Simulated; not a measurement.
A run. Input:

Input:
```yaml
crystal:
  lattice:
    - [4.3915917465, 0.0, 0.0]
    - [0.0, 4.3915917465, 0.0]
    - [0.0, 0.0, 4.3915917465]
  atoms:
    - { symbol: Sn, position: [0.0, 0.0, 0.0] }
    - { symbol: O, position: [0.5, 0.5, 0.5] }
    - { symbol: Mg, position: [0.5, 0.5, 0.0] }
    - { symbol: Mg, position: [0.5, 0.0, 0.5] }
    - { symbol: Mg, position: [0.0, 0.5, 0.5] }
kpoints:
  mp_grid: { grid: [9, 9, 9] }
  band_path:
    path:
      - [[0.0, 0.0, 0.0], [0.0, 0.5, 0.0], [0.5, 0.5, 0.0], [0.0, 0.0, 0.0], [0.5, 0.5, 0.5], [0.0, 0.5, 0.0]]  # Γ-X-M-Γ-R-X
      - [[0.5, 0.5, 0.5], [0.5, 0.5, 0.0]]  # R-M
    npoints: 18
basis: { xc_grid: 2 }
hamiltonian:
  xc: pbe
  pseudopotentials: { paw: { folder: ./paw }, kind: paw }
scf:
  n_extra_bands: 10
  convergence: { dr2_threshold: 0.0000000001 }
  occupations: { method: gaussian, width: 0.05 }
checkpoint: { write: metal.run }
output:
  forces: true
  stress: true
  eigenvalues: true
  cutoff_correction: 700 eV
  dos:
    e_range: [-15.0, 12.0]
    de: 0.05
    nscf_kmesh: { grid: [14, 14, 14] }
    projected: { site_lists: { cell: [Mg, O, Sn] } }
```

Output (shortened):

```
Pseudopotential: Sn, paw, valence charge 14
Pseudopotential: O, paw, valence charge 6
Pseudopotential: Mg, paw, valence charge 10
Functional definition: PBE
Crystal: 5 atoms, lattice volume = 84.697 Å³
Basis set: ecut = 420 eV, 1647 PW (Γ), exchange–correlation on 60×60×60 points (8 copies of the dense FFT grid, shifted against one another)
Bands: 35, of which v1, the nominal top of the filled ones, is band 25 counted from 1 (24 counted from 0)
Symmetry: 48 space group operations
Space group: Pm-3m (ITA 221), of the structure as read, at distance tolerance 4.4e-5 Å
k-points: 35 of 729
SCF iter   1: F=—  HF=-12367.094761 eV  |F-HF|=—  |Δ(HF+E_count)|=         —  Δρ=9.08e-2  dr2=7.82e0  ethr=3.10e-3  ⟨swp⟩=7.1  Hψ=5980  notcnv=0  defer=12
preconditioner: auto → Resta (q_TF=auto, 2.499 Å⁻¹)
SCF iter   2: F=—  HF=-12366.101179 eV  |F-HF|=—  |Δ(HF+E_count)|=   9.94e-1  Δρ=3.74e-2  dr2=1.79e0  ethr=3.10e-3  ⟨swp⟩=2.1  Hψ=1978  notcnv=0  defer=148
SCF iter   3: F=—  HF=-12365.829033 eV  |F-HF|=—  |Δ(HF+E_count)|=   2.72e-1  Δρ=5.65e-3  dr2=8.67e-2  ethr=3.10e-3  ⟨swp⟩=2.0  Hψ=1527  notcnv=0  defer=148
SCF iter   4: F=—  HF=-12365.801288 eV  |F-HF|=—  |Δ(HF+E_count)|=   2.77e-2  Δρ=1.05e-3  dr2=7.89e-4  ethr=1.73e-4  ⟨swp⟩=2.7  Hψ=1782  notcnv=0  defer=155
SCF iter   5: F=—  HF=-12365.801445 eV  |F-HF|=—  |Δ(HF+E_count)|=   1.58e-4  Δρ=2.85e-4  dr2=5.48e-5  ethr=1.58e-6  ⟨swp⟩=2.0  Hψ=1957  notcnv=0  defer=155
SCF iter   6: F=—  HF=-12365.801025 eV  |F-HF|=—  |Δ(HF+E_count)|=   4.20e-4  Δρ=9.37e-5  dr2=9.01e-6  ethr=1.10e-7  ⟨swp⟩=2.0  Hψ=1944  notcnv=0  defer=155
SCF iter   7: F=—  HF=-12365.801023 eV  |F-HF|=—  |Δ(HF+E_count)|=   1.76e-6  Δρ=2.57e-5  dr2=5.58e-7  ethr=1.80e-8  ⟨swp⟩=2.0  Hψ=1525  notcnv=0  defer=155
SCF iter   8: F=—  HF=-12365.801024 eV  |F-HF|=—  |Δ(HF+E_count)|=   7.21e-7  Δρ=3.71e-6  dr2=1.51e-8  ethr=1.12e-9  ⟨swp⟩=2.0  Hψ=1846  notcnv=0  defer=155
SCF iter  10: F=-12365.801024 eV  HF=-12365.801024 eV  |F-HF|=1.82e-11  |Δ(HF+E_count)|=  3.35e-10  Δρ=2.87e-7  dr2=2.84e-11  ethr=1.00e-12  ⟨swp⟩=11.6  Hψ=6722  notcnv=0
the last iteration of the SCF fills more bands at one k-point than at another …
SCF 1 converged in 10 iterations: F = -12365.801024 eV  dr2 = 2.84e-11
NSCF: frozen V_eff on 110 k-points
NSCF: frozen V_eff on 120 k-points
SCF converged after 10 iterations
Free energy (F): -12365.801024 eV
Harris-Foulkes:  -12365.801024 eV  (|F-HF|=1.82e-11)
Internal energy: -12365.800946 eV  (E = F + TS)
E sigma→0 (E₀):  -12365.800985 eV
Entropy (-TS):   -0.000078 eV (-0.016 meV/atom)
Estimated correction to a cutoff of 700 eV: -0.005148 eV
Fermi energy:    9.499207 eV
--- Per-component energies (eV) ---
  E_band       = -1075.450509
  E_kinetic    = 550.933539
  E_local      = -6080.359406  (includes V_loc(G=0)·N_el)
  E_nonlocal   = 781.720867
  E_hartree    = 2225.057503
  E_xc         = -279.339719
  E_vxc        = -277.518832  (∫ρ·V_xc dr)
  E_paw        = -5436.426998  (= ΣΔE_a)
  E_vpaw       = -500.342214  (= ΣTr[D̂ρ^β])
  E_aug_tail   = 0.000459  (compensation charges beyond the density's cutoff)
  E_ewald      = -4127.387192
  E_smearing   = -0.000078  (= −TS)
  E_closure    = 0.000000  (closes the sum)
  Σ components = -12365.801024   (vs F -12365.801024, Δ=0.00e0)
  [band-id]    e_kinetic+e_local+e_nonlocal+2·e_hartree+e_vxc+e_vpaw+e_augmentation_tail = -1075.450580   (vs E_band -1075.450509, Δ=-7.11e-5)
--- Forces (eV/Å), atoms counted from 1 ---
  atom   1  Sn     0.00000000     0.00000000     0.00000000
  atom   2  O      0.00000000     0.00000000     0.00000000
  atom   3  Mg     0.00000000     0.00000000     0.00000000
  atom   4  Mg     0.00000000     0.00000000     0.00000000
  atom   5  Mg     0.00000000     0.00000000     0.00000000
  max |Σ_I F_I| component: 0.0 eV/Å
--- Stress (GPa, compression-positive) ---
        0.001553       0.000000       0.000000
        0.000000       0.001553       0.000000
        0.000000       0.000000       0.001553
  P = ⅓ Tr σ = 0.0016 GPa (0.016 kbar)
--- Band table (eV; the first three rows and the last of 35) ---
  k-point 0: bands = ["-67.1143", "-67.1099", "-67.1099", "-33.8874", "-33.8874", "-33.8874", "-33.8784", "-33.8784", "-33.8784", "-33.8348", "-33.8348", "-33.8348", "-11.2653", "-11.2653", "-11.2653", "-11.2645", "-11.2645", "-10.0398", "0.5757", "3.8214", …
  k-point 1: bands = ["-67.1142", "-67.1101", "-67.1099", "-33.8870", "-33.8870", "-33.8869", "-33.8786", "-33.8786", "-33.8785", "-33.8354", "-33.8350", "-33.8350", "-11.2657", "-11.2657", "-11.2653", "-11.2643", "-11.2629", "-10.0331", "0.6061", "3.8080", …
  k-point 2: bands = ["-67.1139", "-67.1104", "-67.1099", "-33.8860", "-33.8860", "-33.8857", "-33.8790", "-33.8790", "-33.8786", "-33.8370", "-33.8356", "-33.8356", "-11.2667", "-11.2667", "-11.2652", "-11.2641", "-11.2589", "-10.0160", "0.6828", "3.8143", …
  k-point 34: bands = ["-67.1115", "-67.1114", "-67.1114", "-33.8928", "-33.8926", "-33.8926", "-33.8691", "-33.8690", "-33.8690", "-33.8689", "-33.8258", "-33.8258", "-11.2736", "-11.2733", "-11.2733", "-11.2443", "-11.2443", "-9.8823", "2.8370", "3.3649", …
```

Cost: very roughly 40 core-seconds on shared cores.

The start of the workflow was typed in or built on a structure type; neither database checked (COD, Materials Project) lists it. Its standing as an ambient phase is unchecked. The cell was relaxed with PBE under the symmetry of its start; whether a distortion lowers the energy is not shown. Scalar-relativistic: spin–orbit coupling is off unless named, which matters more the heavier the elements.

Potentials: the earlier of the program's two PAW sets.

The program is a plane-wave DFT code.
